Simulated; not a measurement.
A run. Input:

Input:
```yaml
crystal:
  lattice:
    - [2.9898780605, 0.0, 0.0]
    - [-1.4949390302, 2.5893103546, 0.0]
    - [0.0, 0.0, 6.6565597928]
  atoms:
    - { symbol: V, position: [0.3333333333, 0.6666666667, 0.7138291075] }
    - { symbol: V, position: [0.3333333333, 0.6666666667, 0.2861708925] }
    - { symbol: Ge, position: [0.0, 0.0, 0.0] }
    - { symbol: B, position: [0.0, 0.0, 0.5] }
    - { symbol: B, position: [0.6666666667, 0.3333333333, 0.5] }
kpoints:
  mp_grid: { grid: [12, 12, 5] }
  band_path:
    path:
      - [[0.0, 0.0, 0.0], [0.5, 0.0, 0.0], [0.3333333333, 0.3333333333, 0.0], [0.0, 0.0, 0.0], [0.0, 0.0, 0.5], [0.5, 0.0, 0.5], [0.3333333333, 0.3333333333, 0.5], [0.0, 0.0, 0.5]]  # Γ-M-K-Γ-A-L-H-A
      - [[0.5, 0.0, 0.5], [0.5, 0.0, 0.0]]  # L-M
      - [[0.3333333333, 0.3333333333, 0.5], [0.3333333333, 0.3333333333, 0.0]]  # H-K
    npoints: 8
basis: { xc_grid: 2 }
hamiltonian:
  xc: pbesol
  pseudopotentials: { paw: { folder: ./paw }, kind: paw_fr }
magnetization: { noncollinear: true, spin_orbit: true }
scf:
  n_extra_bands: 12
  convergence: { dr2_threshold: 0.0000000001 }
  occupations: { method: gaussian, width: 0.05 }
output: { eigenvalues: true }
```

Output (shortened):

```
Pseudopotential: V, paw, valence charge 13
Pseudopotential: Ge, paw, valence charge 14
Pseudopotential: B, paw, valence charge 3
Functional definition: PBEsol
non-collinear run that drives no moment, with spin-orbit …
Crystal: 5 atoms, lattice volume = 51.533 Å³
Basis set: ecut = 420 eV, 983 PW (Γ), exchange–correlation on 40×40×90 points (8 copies of the dense FFT grid, shifted against one another)
Bands: 58, of which v1, the nominal top of the filled ones, is band 46 counted from 1 (45 counted from 0)
Symmetry: 12 space group operations + 12 with time reversal
k-points: 57 of 720 (time reversal used)
Projection manifold: j_resolved (fully-relativistic pseudo-atomic orbitals)
SCF iter   1: F=—  HF=-10336.505311 eV  |F-HF|=—  |Δ(HF+E_count)|=         —  Δρ=8.47e-2  dr2=1.97e1  dr2_m=0.00e0 (ungated)  ethr=3.10e-3  |M|=0.00e0 ∫|m|=0.00e0 μB  |m|>n=0.0e0 m-floor=0.0e0 τ_xc=0.0e0  β_m=0.30  ⟨swp⟩=6.1  Hψ=13956  notcnv=0  defer=9
preconditioner: auto → Kerker (q_TF=auto, 2.677 Å⁻¹)
spin=Noncollinear: Kerker preconditioning applied to the charge; magnetization (m_x, m_y, m_z) channels mix plain (no charge-response kernel on spin).
SCF iter   2: F=—  HF=-10335.007258 eV  |F-HF|=—  |Δ(HF+E_count)|=    1.50e0  Δρ=5.72e-2  dr2=1.18e1  dr2_m=0.00e0 (ungated)  ethr=3.10e-3  |M|=0.00e0 ∫|m|=0.00e0 μB  |m|>n=0.0e0 m-floor=0.0e0 τ_xc=0.0e0  β_m=0.56  ⟨swp⟩=2.8  Hψ=5282  notcnv=0  defer=334
SCF iter   3: F=—  HF=-10333.324916 eV  |F-HF|=—  |Δ(HF+E_count)|=    1.68e0  Δρ=2.56e-2  dr2=1.44e0  dr2_m=0.00e0 (ungated)  ethr=3.10e-3  |M|=0.00e0 ∫|m|=0.00e0 μB  |m|>n=0.0e0 m-floor=0.0e0 τ_xc=0.0e0  β_m=0.54  ⟨swp⟩=3.0  Hψ=5146  notcnv=0  defer=330
SCF iter   4: F=—  HF=-10333.055759 eV  |F-HF|=—  |Δ(HF+E_count)|=   2.69e-1  Δρ=8.32e-3  dr2=4.80e-2  dr2_m=0.00e0 (ungated)  ethr=3.10e-3  |M|=0.00e0 ∫|m|=0.00e0 μB  |m|>n=0.0e0 m-floor=0.0e0 τ_xc=0.0e0  β_m=0.67  ⟨swp⟩=2.1  Hψ=4649  notcnv=0  defer=330
SCF iter   5: F=—  HF=-10333.053955 eV  |F-HF|=—  |Δ(HF+E_count)|=   1.80e-3  Δρ=4.63e-3  dr2=1.05e-2  dr2_m=0.00e0 (ungated)  ethr=1.04e-4  |M|=0.00e0 ∫|m|=0.00e0 μB  |m|>n=0.0e0 m-floor=0.0e0 τ_xc=0.0e0  β_m=0.64  ⟨swp⟩=2.1  Hψ=5158  notcnv=0  defer=330
SCF iter   6: F=—  HF=-10333.051331 eV  |F-HF|=—  |Δ(HF+E_count)|=   2.62e-3  Δρ=1.11e-3  dr2=1.18e-3  dr2_m=0.00e0 (ungated)  ethr=2.27e-5  |M|=0.00e0 ∫|m|=0.00e0 μB  |m|>n=0.0e0 m-floor=0.0e0 τ_xc=0.0e0  β_m=0.80  ⟨swp⟩=2.0  Hψ=5040  notcnv=0  defer=330
SCF iter   7: F=—  HF=-10333.050968 eV  |F-HF|=—  |Δ(HF+E_count)|=   3.63e-4  Δρ=4.45e-4  dr2=1.38e-4  dr2_m=0.00e0 (ungated)  ethr=2.57e-6  |M|=0.00e0 ∫|m|=0.00e0 μB  |m|>n=0.0e0 m-floor=0.0e0 τ_xc=0.0e0  β_m=0.83  ⟨swp⟩=2.0  Hψ=4042  notcnv=0  defer=330
SCF iter   8: F=—  HF=-10333.050951 eV  |F-HF|=—  |Δ(HF+E_count)|=   1.72e-5  Δρ=1.77e-4  dr2=1.81e-5  dr2_m=0.00e0 (ungated)  ethr=3.00e-7  |M|=0.00e0 ∫|m|=0.00e0 μB  |m|>n=0.0e0 m-floor=0.0e0 τ_xc=0.0e0  β_m=0.91  ⟨swp⟩=2.0  Hψ=4603  notcnv=0  defer=330
SCF iter  13: F=-10333.050949 eV  HF=-10333.050949 eV  |F-HF|=4.73e-11  |Δ(HF+E_count)|=  1.06e-10  Δρ=2.94e-7  dr2=4.77e-11  dr2_m=0.00e0 (ungated)  ethr=1.00e-12  |M|=0.00e0 ∫|m|=0.00e0 μB  |m|>n=0.0e0 m-floor=0.0e0 τ_xc=0.0e0  ⟨swp⟩=10.0  Hψ=11198  notcnv=0…
SCF 1 converged in 13 iterations: F = -10333.050949 eV  dr2 = 4.77e-11
NSCF: frozen V_eff on 75 k-points
SCF converged after 13 iterations
Magnetization: |M| = 0.0000 μB,  M = (+0.0000, +0.0000, +0.0000) μB
Absolute magnetization: 0.0000 μB (∫|m|)
  site 0: m = (+0.0000, +0.0000, +0.0000) μB, |m| = 0.0000 μB  (R = 0.92 Å)
  site 1: m = (+0.0000, +0.0000, +0.0000) μB, |m| = 0.0000 μB  (R = 0.92 Å)
  site 2: m = (+0.0000, +0.0000, +0.0000) μB, |m| = 0.0000 μB  (R = 1.06 Å)
  site 3: m = (+0.0000, +0.0000, +0.0000) μB, |m| = 0.0000 μB  (R = 0.71 Å)
  site 4: m = (+0.0000, +0.0000, +0.0000) μB, |m| = 0.0000 μB  (R = 0.71 Å)
Free energy (F): -10333.050949 eV
Harris-Foulkes:  -10333.050949 eV  (|F-HF|=4.73e-11)
Internal energy: -10333.045774 eV  (E = F + TS)
E sigma→0 (E₀):  -10333.048362 eV
Entropy (-TS):   -0.005175 eV (-1.035 meV/atom)
Fermi energy:    16.068096 eV
--- Per-component energies (eV) ---
  E_band       = -314.363265
  E_kinetic    = 793.721890
  E_local      = -3855.074279  (includes V_loc(G=0)·N_el)
  E_nonlocal   = 402.550447
  E_hartree    = 1754.194033
  E_xc         = -370.279897
  E_vxc        = -439.620934  (∫ρ·V_xc dr)
  E_paw        = -4323.026731  (= ΣΔE_a)
  E_vpaw       = -724.330448  (= ΣTr[D̂ρ^β])
  E_aug_tail   = 0.002215  (compensation charges beyond the density's cutoff)
  E_ewald      = -4736.384418
  E_core_change = 1.250966  (= ΣΔE_core)
  E_smearing   = -0.005175  (= −TS)
  E_closure    =  0.000000  (closes the sum)
  Σ components = -10333.050949   (vs F -10333.050949, Δ=0.00e0)
  [band-id]    e_kinetic+e_local+e_nonlocal+2·e_hartree+e_vxc+e_vpaw+e_augmentation_tail = -314.363043   (vs E_band -314.363265, Δ=2.22e-4)
--- Band table (eV; the first three rows and the last of 57) ---
  k-point 0: bands = ["-47.9878", "-47.9878", "-47.9695", "-47.9695", "-22.5229", "-22.5229", "-22.4404", "-22.4404", "-21.7401", "-21.7401", "-21.6510", "-21.6510", "-21.5411", "-21.5411", "-21.5224", "-21.5224", "-8.7581", "-8.7581", "-8.6779", "-8.6779", …
  k-point 1: bands = ["-47.9877", "-47.9877", "-47.9697", "-47.9697", "-22.5210", "-22.5210", "-22.4419", "-22.4419", "-21.7385", "-21.7385", "-21.6532", "-21.6532", "-21.5410", "-21.5410", "-21.5226", "-21.5225", "-8.7581", "-8.7581", "-8.6779", "-8.6779", …
  k-point 2: bands = ["-47.9874", "-47.9874", "-47.9699", "-47.9699", "-22.5177", "-22.5177", "-22.4445", "-22.4445", "-21.7356", "-21.7356", "-21.6570", "-21.6570", "-21.5408", "-21.5408", "-21.5227", "-21.5227", "-8.7581", "-8.7581", "-8.6779", "-8.6779", …
  k-point 56: bands = ["-47.9481", "-47.9481", "-47.9312", "-47.9312", "-22.5815", "-22.5789", "-22.5427", "-22.5405", "-21.7947", "-21.7926", "-21.7399", "-21.7366", "-21.7148", "-21.7098", "-21.6978", "-21.6967", "-8.7305", "-8.7269", "-8.6755", "-8.6725", …
```

Cost: roughly 120 core-seconds on shared cores.

Space group P-6m2. The start of the workflow was typed in or built on a structure type; neither database checked (COD, Materials Project) lists it. Whether it is the stable phase at ambient conditions was not checked. The cell was relaxed with PBEsol under the symmetry of its start; its stability against distortions is not shown here. The run is not spin-polarised.

Potentials: the earlier of the program's two PAW sets. The files were generated under PBE; for other functionals the program regenerates the frozen cores, and for LDA and PBEsol the local potential too.

The program is a plane-wave DFT code.
